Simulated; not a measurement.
KIO₃:
```yaml
crystal:
  lattice:
    - [3.14863, 1.81786, 2.77309]
    - [-3.14863, 1.81786, 2.77309]
    - [0.00000, -3.63572, 2.77309]
  atoms:
    - { symbol: K, position: [0.99078, 0.99078, 0.99078] }
    - { symbol: I, position: [0.50477, 0.50477, 0.50477] }
    - { symbol: O, position: [0.55304, 0.55304, 0.10347] }
    - { symbol: O, position: [0.10347, 0.55304, 0.55304] }
    - { symbol: O, position: [0.55304, 0.10347, 0.55304] }
```

Relaxed with PBE. Special points in fractions of this cell's reciprocal vectors: Γ (0.000, 0.000, 0.000); T (0.500, 0.500, 0.500); H2 (0.547, 0.453, 0.500); H0 (0.500, -0.453, 0.453); L (0.500, 0.000, 0.000); S0 (0.477, -0.477, 0.000); S2 (0.523, 0.000, 0.477); F (0.500, 0.000, 0.500).

**Question.** List the band energies nearest the valence-band maximum at these points for the unnamed program at the PBE level (PAW).

**Answer.** In eV from the valence-band maximum; about four levels below and three above (degenerate sets whole), none deeper than 8.9 eV; points with the same levels are listed once.

```csv
k,below,above
Γ,-1.43 -1.40 -1.40 -1.11,4.79 6.34 6.34
T,-1.03 -1.03 -0.72 0.00,2.60 2.60 3.69
H2,-1.07 -1.04 -0.73 -0.05,2.64 2.69 3.75
L,-1.54 -1.44 -1.22 -1.15,3.97 5.99 6.03
S0,-1.49 -1.42 -0.84 -0.58,3.23 3.77 5.77
F,-1.50 -1.42 -0.83 -0.58,3.20 3.75 5.76
```

Space group R3m. The workflow started from a Materials Project entry (that database holds measured and hypothetical structures alike); the Crystallography Open Database files this formula in space group No. 160, but the cells were not matched. Whether it is the stable phase at ambient conditions was not checked. The cell was relaxed with PBE under the symmetry of its start; whether a distortion lowers the energy is not shown. Spin–orbit coupling is left out wherever it is not named.

Potentials: the later of the program's two PAW sets.
